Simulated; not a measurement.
Crystals of one structure type (rock salt) and one family of elements, relaxed and computed with PBEsol (plane waves, PAW).

| crystal | V (Å³/atom) | K_Hill (GPa) |
|---|---|---|
| LiF | 8.05 | 72.1 |
| LiCl | 16.23 | 35.1 |
| KF | 18.68 | 33.2 |
| LiI | 25.70 | ? |
| NaBr | 26.02 | 21.5 |
| NaI | 32.82 | 17.1 |
| RbCl | 35.02 | 16.5 |

### Question
Fit a straight line to ln K against ln V and predict the withheld value.

### Answer
Least squares on the 6 shown rows: ln K = -1.02 × ln V + (6.420), with a scatter of 3 %. For LiI this gives 22.4. The run itself gave 22.6, within the scatter.

All cells were relaxed under the symmetry of their starts (and spin orders); stability against distortions was not tested throughout. Spin–orbit coupling is left out wherever it is not named.

Potentials: the later of the program's two PAW sets.
